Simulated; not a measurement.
Si (space group Pm-3n)

```
Si
1.0
    4.86633     0.00000     0.00000
    0.00000     4.86633     0.00000
    0.00000     0.00000     4.86633
Si
8
Direct
  0.25000   0.00000   0.50000
  0.75000   0.00000   0.50000
  0.00000   0.50000   0.25000
  0.00000   0.50000   0.75000
  0.50000   0.25000   0.00000
  0.50000   0.75000   0.00000
  0.00000   0.00000   0.00000
  0.50000   0.50000   0.50000
```

The slice is a {100} plane (indices of the conventional cell) through the point (0.250, 0.000, 0.500) (fractional), spanned by u = [100] and v = [010] in vectors of this cell: u (4.87 Å) and v (4.87 Å, at 90° to u). It covers one period; positions are fractions (u, v).

Level of theory: PBEsol (plane waves to 420 eV, PAW, scalar-relativistic). k mesh 10×10×10. These are valence fields of a PAW run, semicore shells included where kept as valence: close to a nucleus they are smooth pseudo fields. Si was placed on the given prototype; in this space group it isn't among the measured cells at hand, so whether it has been observed is unchecked; the measured ambient cells at hand have space group No. 227. Si was relaxed with its symmetry unable to fall.

### Question
On the shortest Si–Si line in this plane (2.43 Å), the ELF has two equal maxima in the middle third, mirrored about the midpoint. How high are they, and how far is each from its nearer Si?

### Answer
0.78, 1.0 Å from the nearer Si.

### Question
What is the valence density on the shortest Si–Si line in this plane (2.43 Å), at its midpoint?

### Answer
0.44 e/Å³.

### Question
What is the ELF at the midpoint of the shortest Si–Si line in this plane (2.43 Å)?

### Answer
0.76.

### Question
Sketch the electron localisation function (ELF) on this plane as a map.

### Answer
| v \ u | 0.00 | 0.12 | 0.25 | 0.38 | 0.50 | 0.62 | 0.75 | 0.88 |
|---|---|---|---|---|---|---|---|---|
| 0.88 | 0.52 | 0.69 | 0.57 | 0.69 | 0.52 | 0.65 | 0.55 | 0.65 |
| 0.75 | 0.50 | 0.54 | 0.52 | 0.54 | 0.50 | 0.34 | 0.25 | 0.34 |
| 0.62 | 0.40 | 0.67 | 0.52 | 0.67 | 0.40 | 0.40 | 0.55 | 0.40 |
| 0.50 | 0.52 | 0.52 | x | 0.52 | 0.52 | 0.57 | 0.76 | 0.57 |
| 0.38 | 0.40 | 0.67 | 0.52 | 0.67 | 0.40 | 0.40 | 0.55 | 0.40 |
| 0.25 | 0.50 | 0.54 | 0.52 | 0.54 | 0.50 | 0.34 | 0.25 | 0.34 |
| 0.12 | 0.52 | 0.69 | 0.57 | 0.69 | 0.52 | 0.65 | 0.55 | 0.65 |
| 0.00 | x | 0.59 | 0.76 | 0.59 | x | 0.59 | 0.76 | 0.59 |

Values: electron localisation function (ELF). Points within 0.5 Å of a nucleus are blanked (x), as the pseudised field means little there.
